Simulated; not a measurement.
A generator proposed this cell of GdYO3.

```cif
data_structure
_symmetry_space_group_name_H-M 'P 1'
_symmetry_Int_Tables_number 1
_cell_length_a 3.9923
_cell_length_b 3.9923
_cell_length_c 3.9923
_cell_angle_alpha 90.000
_cell_angle_beta 90.000
_cell_angle_gamma 90.000
_cell_volume 63.63
loop_
_atom_site_label
_atom_site_type_symbol
_atom_site_fract_x
_atom_site_fract_y
_atom_site_fract_z
_atom_site_occupancy
Y1 Y 0.00000 0.00000 0.00000 1
Gd1 Gd 0.50000 0.50000 0.50000 1
O1 O 0.00000 0.00000 0.50000 1
O2 O 0.50000 0.00000 0.00000 1
O3 O 0.00000 0.50000 0.00000 1
```

Theory: DFT PBE, scalar-relativistic, plane waves, PAW. Settings: cutoff 420 eV, Γ-centred mesh 4×4×4 on the computed 5-atom cell, Gaussian smearing of 0.10 eV; collinear spin from starting moments 0.0 7.0 0.0 0.0 0.0 μB.

Energies over the elements count from the elements' standard structures at the same level (O₂ as a molecule), with no fitted energy shifts.

Problem. What does a single point on this coarse mesh give?

Solution. The pressure is 43.0 GPa (it wants to expand), the largest force is 0.00 eV/Å (symmetry fixes the atoms), and the energy is −2.39 eV/atom against the elements. The shortest distance is 2.00 Å.

Problem. Is it a good guess?

Solution. A rough one: relaxing gains about 0.34 eV/atom in 11 ionic steps and ends at −2.730 eV/atom on the finer mesh. The symmetry stays Pm-3m (No. 221). The end has the cubic perovskite type. The volume per atom grows by 24.1 %, from 12.7 to 15.8 Å³. The shortest distance goes from 2.00 Å (Y–O) to 2.15 Å (Y–O). Conventional cell: a = 4.291 Å. Y is surrounded by 6 O at 2.15 Å and 8 Gd at 3.72 Å; Gd has 12 O at 3.03 Å and 8 Y at 3.72 Å; O is surrounded by 2 Y at 2.15 Å, 4 Gd at 3.03 Å and 8 O at 3.03 Å.

The last run used collinear spin, an 8×8×8 mesh for its 5-atom cell and Gaussian smearing of 0.02 eV. The 4f shell of Gd is treated without a Hubbard U, which places its levels poorly. Another magnetic order may lie lower. The relaxation can't lower the symmetry of the start, and the grade says only how near the guess is to its own end. Symmetry constrained the relaxation, so the result can be a saddle point. Another cell of GdYO3 relaxed alike, in P4mm, lies 0.41 eV/atom lower, so this cell isn't the stable form at this level.

Wall-clock times with 5 atoms in the input, where recorded: PBE single point, 7.2 s; PBE cell relaxation (3 runs), 38 s to 4.4 min each. They ran on one thread of AMD EPYC (Zen 3). Launch command: `dft run input.yaml --threads 1 --pin off --max-ram 2560MiB --backend cpu --events-out ev --progress --plain --runs-dir out`. This isn't a like-for-like benchmark. The hosts were shared, so the times are rough. The program was a development build.
